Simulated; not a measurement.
# Pressure against volume in AlGeSbH₂

It was reached by relaxing an invented guess, and it needn't be the stable form of this composition.

These are results of DFT PBE, scalar-relativistic, plane waves, PAW, not measurements. Plane waves to 420 eV, an 8×8×6 mesh through Γ for the 10-atom cell and 0.10 eV Gaussian smearing; no spin polarisation.

```cif
data_structure
_symmetry_space_group_name_H-M 'Cmcm'
_symmetry_Int_Tables_number 63
_cell_length_a 4.5851
_cell_length_b 13.8178
_cell_length_c 5.6712
_cell_angle_alpha 90.000
_cell_angle_beta 90.000
_cell_angle_gamma 90.000
_cell_volume 359.30
loop_
_atom_site_label
_atom_site_type_symbol
_atom_site_symmetry_multiplicity
_atom_site_Wyckoff_symbol
_atom_site_fract_x
_atom_site_fract_y
_atom_site_fract_z
_atom_site_occupancy
Al1 Al 4 c 0.50000 0.99732 0.25000 1
Ge1 Ge 4 c 0.50000 0.80886 0.25000 1
Sb1 Sb 4 c 0.00000 0.70100 0.25000 1
H1 H 8 e 0.25419 0.00000 0.00000 1
```

The cell was set to several volumes, with shape and atoms relaxed at each where symmetry leaves them free. Pressure is positive in compression, and energies count from the lowest row. No row has a gap on its mesh.

| row | V (Å³/atom) | P (GPa) | ΔE (meV/atom) |
| --- | --- | --- | --- |
| 1 | 15.809 | 7.04 | 40.8 |
| 2 | 16.348 | 4.73 | 21.1 |
| 3 | 16.887 | ? | ? |
| 4 | 17.426 | 1.26 | 1.9 |
| 5 | 17.965 | -0.01 | 0.0 |
| 6 | 18.504 | -0.88 | 1.3 |
| 7 | 19.043 | -1.86 | 5.9 |
| 8 | 19.762 | -2.96 | 16.9 |

**Question.** Find B = −V·ΔP/ΔV from rows 4 and 6 and from rows 1 and 2, and from the two its slope B′ and its value B0 at zero pressure.

**Answer.** Rows 4 and 6 give −(17.426 + 18.504)/2 × (-0.88 − (1.26))/(18.504 − 17.426) = 35.7 GPa at a mean pressure of 0.19 GPa. Rows 1 and 2 give −(15.809 + 16.348)/2 × (4.73 − (7.04))/(16.348 − 15.809) = 68.9 GPa at a mean pressure of 5.88 GPa. So B′ = (68.9 − 35.7)/(5.88 − (0.19)) = 5.83 and B0 = 35.7 − 5.83 × (0.19) = 34.6 GPa. A third-order Birch–Murnaghan fit to all the energies gives B0 = 37.9 GPa and B′ = 5.5.

**Question.** Estimate the pressure and energy of row 3.

**Answer.** From row 5, V0 = 17.965 × (1 + (-0.01)/34.6) = 17.960 Å³/atom. Murnaghan's form P = (B0/B′)·[(V0/V)^B′ − 1] gives (34.6/5.83) × [(17.960/16.887)^5.83 − 1] = 2.56 GPa; the computed pressure is 2.81 GPa, so the estimate is off by -0.25 GPa. The work of compression from row 4, with the mean of the two pressures, gives ΔE = 1.9 + (2.56 + 1.26)/2 × (17.426 − 16.887)/160.2 × 1000 = 8.3 meV/atom (1 eV/Å³ = 160.2 GPa); the computed value is 8.6 meV/atom.

These runs have no spin–orbit coupling, which can matter for Sb. All volumes keep the k mesh of the relaxed cell. A later test with randomly moved atoms came back to the same energy, though modes that don't fit the test's cell weren't probed.

Time and hardware: 9 of the runs behind this (inputs of 10 atoms; 1 unconverged or failed) lasted 75 s to 4.7 min of wall time each (median 3.3 min), on one thread of Arm Neoverse V1. Among them: PBE cell relaxation, 2.8 min; PBE fixed-volume relaxation (7 runs), 2.9 to 4.7 min each. Launch command: `dft run input.yaml --threads 1 --pin off --max-ram 2560MiB --backend cpu --events-out ev --progress --plain --runs-dir out`. The times give a sense of scale, and aren't a controlled comparison. The hosts were shared, so the times are rough. The program was a development build.
